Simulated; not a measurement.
In the unnamed program at the LDA level (PAW), Co in the fcc (Cu type) structure (Fm-3m) relaxes to a = 3.427 Å. Co has 12 nearest neighbours from 2.42 Å (cuboctahedral).

Electronic character: metallic (no gap). The magnetic state found is ferromagnetic. The net moment is 1.56 μB per atom.

This is a known high-temperature phase of the composition, computed here at zero pressure and temperature. The cell was relaxed with LDA under the symmetry of its start; whether a distortion lowers the energy is not shown. The final state is ferromagnetic, chosen from 3 collinear starts compared on coarse meshes (ties went to the first, and starts can fall back to one state), not a proven ground state.

Potentials: the later of the program's two PAW sets.
